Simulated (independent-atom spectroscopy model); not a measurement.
YbI₂O: electron backscattering and penetration

Material: YbI₂O, density 5.712 g/cm³ (from a DFT-relaxed cell). Simulated by single-scattering Monte Carlo in a thick homogeneous target (6000 tracks per energy, so values carry statistical noise): Dirac partial-wave elastic cross sections of free atoms and continuous slowing down by the Joy-Luo formula, without straggling or secondary electrons. Tracks are followed down to 3 % of the beam energy or 100 eV, whichever is larger.

Input settings:

```yaml
task: "sem"
elements: ["Yb", "I", "O"]
counts: [1, 2, 1]
density: 5.712   # g/cm^3
beam_energy: [15, 30, 50]   # keV
tilt: 0   # deg
```

Beam tilt 0° from the normal.

| beam (keV) | backscatter coefficient | mean exit energy / beam energy | depth holding 99 % of tracks (nm) | median deposition depth (nm) | radius holding 90 % of exits (nm) |
| --- | --- | --- | --- | --- | --- |
| 15 | 0.43 | 0.74 | 1100 | 310 | 570 |
| 30 | 0.42 | 0.75 | 3300 | 950 | 1700 |
| 50 | 0.44 | 0.76 | 7400 | 2200 | 4000 |

Run: 2.9 s of CPU time on 1 thread of Intel(R) Xeon(R) Processor @ 2.60GHz (shared host), peak memory 0.87 GiB.
